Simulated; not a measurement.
**Trial inputs on LiRe3**

The reference input for the program (plane-wave DFT with PAW):

```yaml
crystal:
  lattice:
    - [0.0, 3.052881, 3.052881]
    - [3.052881, 0.0, 3.052881]
    - [3.052881, 3.052881, 0.0]
  atoms:
    - { symbol: Li, position: [0.0, 0.0, 0.0] }
    - { symbol: Re, position: [0.75, 0.75, 0.75] }
    - { symbol: Re, position: [0.25, 0.25, 0.25] }
    - { symbol: Re, position: [0.5, 0.5, 0.5] }
basis:
  ecutwfc: 420
kpoints:
  mp_grid: { grid: [6, 6, 6] }
hamiltonian:
  xc: pbe
scf:
  occupations: { method: gaussian, width: 0.1 }
output:
  forces: true
  stress: true
  eigenvalues: true
```

Command:

```bash
dft run input.yaml --threads 1 --pin off --max-ram 1331MiB --backend cpu --events-out ev --progress --plain --runs-dir out
```

The run converges in 6 SCF iterations on 16 irreducible k-points: pressure -2.99 GPa, no gap.

The inputs are trials, many of them unsound on purpose. Their numbers show the effect of the settings and aren't properties of the material. Each trial's input is given as a difference from the reference's; energies are extrapolated to zero smearing where there is one, and pressure is positive in compression. Charged cells sit in a uniform background, and their pressures hang on that convention.

Trial 1:

```diff
 basis:
-  ecutwfc: 420
+  ecutwfc: 650
+  ecutrho_ratio: 2
 scf:
+  n_extra_bands: 2
+  max_iter: 83
```

The run converges in 6 SCF iterations on 16 irreducible k-points: energy 2.70 meV per atom below the reference, pressure -3.02 GPa, no gap. It warns that the density cutoff lies under the recommended one.

Trial 2:

```diff
 scf:
-  occupations: { method: gaussian, width: 0.1 }
+  occupations: { method: tetrahedron }
```

The run converges in 6 SCF iterations on 16 irreducible k-points: energy 1.75 meV per atom below the reference, pressure -2.65 GPa, no gap. It warns that the printed bands weren't solved further after the SCF; that forces and stress under tetrahedra may miss the energy's slope.

Trial 3:

```diff
+total_charge: -1
 basis:
+  ecutrho_ratio: 8
 kpoints:
-  mp_grid: { grid: [6, 6, 6] }
+  mp_grid: { grid: [7, 5, 6] }
 scf:
+  eigensolver: { mixed_precision: false }
+  max_iter: 83
```

The run converges in 7 SCF iterations on 106 irreducible k-points: pressure -15.84 GPa (with the neutralising background of the charged cell), largest force 0.094 eV/Å, no gap. It warns that the mesh lowers the symmetry.

Trial 4:

```diff
 hamiltonian:
-  xc: pbe
+  xc: pw92
 scf:
-  occupations: { method: gaussian, width: 0.1 }
+  occupations: { method: gaussian, width: "0.02 Ry" }
+  max_iter: 60
+magnetization:
+  spin_polarized: true
+  initial_magnetization: 5.0
+  spin_locking: { lock_magnetization: hard }
```

The run converges in 9 SCF iterations on 16 irreducible k-points: pressure -0.04 GPa, no gap, cell moment 5.00 μB. It warns that an atom started with the most moment that its open shells hold, not with the one typed; that the SCF threshold is loose for the stress.

Trial 5:

```diff
 kpoints:
-  mp_grid: { grid: [6, 6, 6] }
+  mp_grid: { grid: [3, 2, 6] }
```

The run converges in 6 SCF iterations on 20 irreducible k-points: energy 10.5 meV per atom above the reference, pressure -2.89 GPa, largest force 0.704 eV/Å, no gap. It warns that the mesh lowers the symmetry.

Trial 6:

```diff
 crystal:
   atoms:
-    - { symbol: Re, position: [0.75, 0.75, 0.75] }
-    - { symbol: Re, position: [0.25, 0.25, 0.25] }
-    - { symbol: Re, position: [0.5, 0.5, 0.5] }
+    - { symbol: Re, position: [0.75, 0.75, 0.75], spin: 1.0 }
+    - { symbol: Re, position: [0.25, 0.25, 0.25], spin: -1.0 }
+    - { symbol: Re, position: [0.5, 0.5, 0.5], spin: 1.0 }
 basis:
-  ecutwfc: 420
+  ecutwfc: "35 Ry"
 hamiltonian:
-  xc: pbe
+  xc: lda
 scf:
+  lower_state_search: "off"
+  algorithm: direct_min
+  max_iter: 86
 output:
+  populations: true
+magnetization:
+  spin_polarized: true
```

The run converges in 12 SCF iterations on 16 irreducible k-points: pressure -15.11 GPa, no gap, cell moment 0.00 μB. It warns that the starting moments were lost; that the state wasn't tested for a lower one.

Trial 7:

```diff
 hamiltonian:
+  dispersion: d3bj
```

The run converges in 6 SCF iterations on 16 irreducible k-points: pressure -9.23 GPa, no gap.

Trial 8:

```diff
 basis:
-  ecutwfc: 420
+  ecutwfc: "13 Ha"
 kpoints:
-  mp_grid: { grid: [6, 6, 6] }
+  mp_grid: { grid: [4, 4, 4] }
 hamiltonian:
+  hubbard: { sites: [{ species: Re, l: d, u: 5.5, j: 1.0 }] }
 scf:
+  n_extra_bands: 3
+md:
+  timestep: 1.0
+  n_steps: 6
+  ensemble: nve
+  temperature: 600
+  initial_velocities: maxwell_boltzmann
+  seed: 42
```

The trajectory runs its 6 steps, with temperatures 600, 598, 593, 584, 572, 558, 541 K; at its end: pressure -4.37 GPa, largest force 0.471 eV/Å, no gap. It warns that the cutoff lies under the recommended one, 420 eV for these potentials; that the count of filled bands differs between k-points; that the SCF threshold is loose for the stress. Under a U the state reached may not be the lowest.

Trial 9:

```diff
 basis:
+  precision: f64
 output:
+  efg: {}
```

The run converges in 6 SCF iterations on 16 irreducible k-points: the reference's energy to 0.01 meV per atom, pressure -2.99 GPa, no gap. It warns that field gradients leave spin–orbit coupling out.

Trial 10 (atom left out):

```diff
 crystal:
   atoms:
-    - { symbol: Re, position: [0.25, 0.25, 0.25] }
 kpoints:
-  mp_grid: { grid: [6, 6, 6] }
+  mp_grid: { grid: [4, 4, 4] }
+  band_path: { path: [[0, 0, 0], [0.5, 0, 0], [0.5, 0.5, 0.5]], npoints: 8 }
 hamiltonian:
-  xc: pbe
+  xc: pbesol
```

The run converges in 6 SCF iterations on 8 irreducible k-points: pressure -20.37 GPa, no gap.

Trial 11 (one atom moved):

```diff
 crystal:
   atoms:
-    - { symbol: Re, position: [0.5, 0.5, 0.5] }
+    - { symbol: Re, position: [0.5327559443, 0.4672440557, 0.5327559443] }
 basis:
+  ecutrho_ratio: 6
 scf:
+  mixing: { algorithm: anderson }
+  max_iter: 300
```

The run converges in 7 SCF iterations on 30 irreducible k-points: energy 42.2 meV per atom above the reference, pressure 0.15 GPa, largest force 1.913 eV/Å, no gap.

Trial 12:

```diff
 kpoints:
-  mp_grid: { grid: [6, 6, 6] }
+  mp_grid: { grid: [4, 4] }
 hamiltonian:
+  pseudopotentials: { kind: nc, frozen_core: stored }
 scf:
+  self_checks: high
+  max_iter: 85
```

The program refuses the input:

```text
Error: YAML parse error: error: line 14 column 14: invalid length 2, expected an array of length 3
```

Next try, with these keys changed back:

```diff
 kpoints:
-  mp_grid: { grid: [4, 4] }
+  mp_grid: { grid: [6, 6, 6] }
```

The program refuses the input:

```text
Error: inconsistent input (hamiltonian.pseudopotentials.frozen_core, hamiltonian.pseudopotentials.kind): the key says how the frozen core of a PAW file is taken — remove the key, or set kind: paw or paw_fr
```

Next try, with these keys changed back:

```diff
 hamiltonian:
-  pseudopotentials: { kind: nc, frozen_core: stored }
```

The run converges in 6 SCF iterations on 16 irreducible k-points: the reference's energy to 0.01 meV per atom, pressure -2.99 GPa, no gap.

Wall-clock times, where recorded: PBE+D3(BJ) single point (4 atoms), 0.7 s; PBEsol single point (3 atoms), 0.98 s; PBE single point (8 runs, 4 atoms), 0.67 to 3.9 s each; LDA single point (2 runs, 4 atoms), 1.5 to 9.4 s each; PBE+U dynamics run (4 atoms), 19 s. They ran on one thread (processor not recorded). This isn't a like-for-like benchmark. The program was a development build.
